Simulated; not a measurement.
## Lu2AlSi2

Level of theory: DFT, HSE06, scalar-relativistic, no spin polarisation; plane waves to 420 eV with PAW datasets, Γ-centred 6×6×6 mesh, 0.05 eV Gaussian smearing. The datasets are the program's generated set soft_2.

```
Lu Al Si
1.0
    -1.99501    2.85402    4.22231
     1.99501   -2.85402    4.22231
     1.99501    2.85402   -4.22231
Lu Al Si
2 1 2
Direct
  0.28812 0.78812 0.50000
  0.71188 0.21188 0.50000
  0.00000 0.00000 0.00000
  0.71073 0.50000 0.21073
  0.28927 0.50000 0.78927
```

The chain of runs began from a cell as deposited in COD, expanded in volume.

At this volume the pressure is -0.29 GPa; it isn't quite the equilibrium of this level of theory.

The cell has space group Immm (read at 0.01 Å). In it the stress is -0.27, -0.30, -0.28, 0.00, 0.00, 0.00 GPa and the largest force component 0.009 eV/Å. Each change below starts from this cell, without further relaxation. Stress is in GPa, positive in compression, in the order xx, yy, zz, yz, xz, xy; energies are counted from the cell above and are free energies with the smearing's entropy, which match forces and stress in a metal.

Question: One atom was moved along a Cartesian axis, and these forces appeared. Which atom, and about how far?
```
atom  Fx (eV/Å)      Fy      Fz
 Lu1      0.000   0.443   0.066
 Lu2      0.000  -1.201  -0.094
 Al3      0.000   0.175  -0.031
 Si4      0.000   0.223  -0.259
 Si5      0.000   0.360   0.318
```

Answer: Atom 2 (Lu) is moved by 0.20 Å along y; the energy changes by 119.0 meV per cell.

Question: A single strain component, atoms carried along, gave the stress -1.75, -1.43, -5.83, 0.00, 0.00, 0.00. Which component, and about how large?

Answer: An engineering strain of 3 % in zz; the energy changes by 56.7 meV per cell.

For elements this heavy, spin–orbit coupling would shift levels and gaps; it isn't included here. The cell is a metal with an odd number of electrons, and spin polarisation wasn't tried. Pressures of hybrids are less tightly converged. For a metal under a hybrid functional this mesh is coarse.

Run times: 3 timed runs behind this (HSE06 single point; inputs of 5 atoms) took 2 to 15 min of wall time each, on 4 threads of Arm Neoverse V1. Launch command: `dft run input.yaml --threads 4 --pin off --max-ram 8192MiB --backend cpu --events-out ev --progress --plain --runs-dir out`. The hosts were shared with other jobs. The program was a development build.
